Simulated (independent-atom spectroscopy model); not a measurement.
Calculated: angle-resolved photoelectron peak ratio of a uniform film on a substrate, with effective attenuation lengths from TPP-2M inelastic mean free paths (nominal band gaps) corrected for elastic scattering by the single-scattering albedo, Dirac-Hartree-Slater cross sections, magic-angle geometry in the dipole approximation. Angles are from the surface normal. Film NiO (6.67 g/cm³) on Si (2.33 g/cm³), photon energy 1486.7 eV, peaks Ni 2p3/2 (film) and Si 2s (substrate).

Attenuation lengths: 1.01 nm for the film peak in the film, 1.92 nm for the substrate peak in the film and 2.75 nm in the substrate.

Q: The model is R = R∞·[1 − exp(−d/(L_f cos θ))]/exp(−d/(L_s cos θ)), with L_f and L_s the lengths of the film and substrate peaks in the film, and R∞ = 5.868 the ratio of the two bulk signals. How thick is the film?

```
emission angle (°)  film/substrate ratio
                 0                  2.97
                10                  3.02
                20                  3.17
                30                  3.45
                40                  3.92
                45                  4.27
                50                  4.73
                55                  5.34
```

A: d = 0.50 nm. At normal emission 1 − exp(−d/L_f) = 0.390 and exp(−d/L_s) = 0.770, which gives R ≈ 2.97.
